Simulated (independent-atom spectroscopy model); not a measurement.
# Data sheet for Ho₃Ni from an independent-atom model

Density 9.045 g/cm³ (from a DFT-relaxed cell); formula mass 554 g/mol; mass fractions Ho 89.4 %, Ni 10.6 %.

**Electron-excited X-ray lines.** Calculated thin-foil intensities (RBEB ionisation, xraylib yields and rates) for an ideal detector. Only a fixed set of main lines is modelled (Kα, Kβ; from Sc Lℓ, Lη, Lα, Lβ1-4,6,15, Lγ1-3; from Gd Mα and Mβ, which are rough), and Siegbahn partners within 80 eV are merged at their weighted mean. Lines under 0.5 % are left out.

Conditions: 80 keV beam, spectrum up to 40 keV.

Peaks as energy (keV) (assignment, relative intensity): 0.743 (Ni Lℓ, 2.1), 0.760 (Ni Lη, 0.54), 0.851 (Ni Lα1,2, 28.5), 0.868 (Ni Lβ1, 7.8), 0.940 (Ni Lβ3,4, 1.5), 1.348 (Ho Mα1,2, 100.0), 1.388 (Ho Mβ, 35.4), 5.943 (Ho Lℓ, 3.2), 6.716 (Ho Lα1,2, 74.0), 6.790 (Ho Lη, 0.84), 7.471 (Ho Lβ4, 6.1), 7.472 (Ni Kα1,2, 25.1), 7.526 (Ho Lβ1, 32.2), 7.635 (Ho Lβ6, 0.74), 7.653 (Ho Lβ3, 8.4), 7.910 (Ho Lβ2,15, 12.5), 8.265 (Ni Kβ1,3, 3.4), 8.757 (Ho Lγ1, 5.7), 9.072 (Ho Lγ2,3, 3.5).

**Photoelectron survey.** Simulated survey. Each area is atoms × Dirac-Hartree-Slater cross section × dipole angular factor (unpolarised light) × TPP-2M mean free path, with flat transmission and tabulated elemental binding energies, so there are no chemical shifts. The TPP-2M gap parameter is set to 0, which shortens the paths if the solid is an insulator. Listed are full shells bound by more than 14 eV, with kinetic energy above 150 eV and area above 1 % of the strongest (a doublet is listed only if both partners pass the cuts on binding and kinetic energy, and then whole if its stronger partner passes 1 %); Auger lines and the 2s levels of N, O and F are left out, and shallow levels are bands in real solids.

Conditions: photon energy 1486.7 eV, 90° between source and analyser.

```csv
binding energy (eV),assignment,relative intensity
24.1,Ho 5p3/2,5.4
30.8,Ho 5p1/2,2.6
49.3,Ho 5s,2.9
66.2,Ni 3p3/2,4.4
68.0,Ni 3p1/2,2.3
110.8,Ni 3s,2.9
160.0,Ho 4d,100.0
308.2,Ho 4p3/2,34.8
343.5,Ho 4p1/2,15.2
432.4,Ho 4s,13.0
852.7,Ni 2p3/2,23.5
870.0,Ni 2p1/2,11.9
1008.6,Ni 2s,7.9
```
